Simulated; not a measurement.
The relaxed structure here is a generated cell of AlP: the first start was made by placing the elements on the sites of a structure type, and the end was not matched to a known phase here, so it may be hypothetical. Known forms of AlP include space group No. 216.

One stationary structure of AlP. Space group Pmma (No. 51). All values below come from PBEsol (plane waves to 420 eV, PAW, scalar-relativistic).

```cif
data_Al4P4
_chemical_formula_sum 'Al4 P4'
_space_group_name_H-M_alt 'Pmma'
_space_group_IT_number 51
_space_group_name_Hall '-P 2a 2a'
_cell_length_a 5.34492
_cell_length_b 5.05836
_cell_length_c 5.41411
_cell_angle_alpha 90.000
_cell_angle_beta 90.000
_cell_angle_gamma 90.000
loop_
_atom_site_label
_atom_site_type_symbol
_atom_site_symmetry_multiplicity
_atom_site_Wyckoff_symbol
_atom_site_fract_x
_atom_site_fract_y
_atom_site_fract_z
_atom_site_occupancy
Al1 Al 4 j 0.00250 0.50000 0.74829 1
P1 P 4 i 0.04181 0.00000 0.19989 1
```

For AlP, the volume per atom is 18.30 Å³ and the band gap is no gap (metallic). The density of states at the Fermi level is about 0.28 states/eV/atom (0.05 eV Fermi–Dirac broadening, 9×9×9 k-mesh) and the shortest distances is P–P 2.21 Å; Al–P 2.56 Å; Al–Al 2.65 Å. The k-mesh comes out as 9×9×9.

Band energies at high-symmetry points (eV from the Fermi level; labels of this space group; no spin-orbit coupling), from −5 eV up to about 2.5 eV:

```
point                                                                                     energies
-----  -------------------------------------------------------------------------------------------
Γ                   -3.82 -3.76 -3.43 -3.30 -2.30 -1.74 -1.67 -1.47 -0.34 1.19 1.38 1.63 1.70 1.87
X                            -4.51 -4.51 -3.06 -3.06 -2.05 -2.05 -0.80 -0.80 -0.72 -0.72 1.44 1.44
S        -4.95 -4.95 -4.12 -4.12 -2.81 -2.81 -2.45 -2.45 -0.19 -0.19 1.53 1.53 2.23 2.23 2.26 2.26
Y                                     -3.89 -3.59 -3.26 -3.13 -1.37 -1.17 0.14 0.49 1.03 1.44 2.24
Z                           -4.93 -4.46 -2.93 -2.76 -1.55 -1.28 -0.92 -0.69 -0.58 -0.38 -0.19 2.10
U      -4.99 -4.99 -4.70 -4.70 -4.53 -4.53 -3.15 -3.15 -3.07 -3.07 -2.09 -2.09 0.70 0.70 1.20 1.20
R                        -3.46 -3.46 -2.13 -2.13 0.03 0.03 0.35 0.35 1.13 1.13 1.48 1.48 2.51 2.51
T                              -4.58 -3.44 -2.66 -2.56 -2.21 -0.91 -0.45 -0.35 0.15 1.73 2.05 2.40
```

The run was done without spin polarisation, so magnetism was not tested.

The run could not lose the symmetry of its start, so the end can be a saddle point.

It was reached from a disturbed copy of a Cmmm (No. 65) cell, against which it lies -0.05 eV/atom.
